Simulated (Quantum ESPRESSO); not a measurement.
Field gradients of Te from a PBE PAW density (pw.x of a modified build of Quantum ESPRESSO, JTH datasets) with the all-electron reconstruction of Petrilli and co-workers, 20 Ha, k-mesh 6×6×4 through Γ:

```
CELL_PARAMETERS angstrom
      4.61821     0.00000     0.00000
     -2.30910     3.99949     0.00000
      0.00000     0.00000     5.88511
ATOMIC_POSITIONS crystal
  Te 0.00000 0.25573 0.33333
  Te 0.74427 0.74427 0.00000
  Te 0.25573 0.00000 0.66667
```
Geometry: a computed entry of the Materials Project; it was not checked against measured cells. It is Te in P3₂21. Stability against distortions was not tested. Forces on the atoms reach 0.29 eV/Å at this level.

Vzz is the sum of three terms, each taken along its main axis: the smooth valence density, the ions (nucleus and frozen core) with the augmentation charges of all other spheres, and the all-electron minus smooth density in the atom's own sphere. The split hangs on the datasets.  Cores are frozen. Te had no test against all-electron runs. Spin–orbit coupling is left out, a limit on Te.

```tsv
site	smooth valence density	ions and other spheres	own sphere	Vzz (a.u.)
Te (atoms 1, 2, 3)	-0.014	-0.047	[?]	[?]
```

**Question.** Complete the blanks.

**Answer.** 
- Te (atoms 1, 2, 3), own sphere: -6.173
- Te (atoms 1, 2, 3), Vzz (a.u.): -6.234
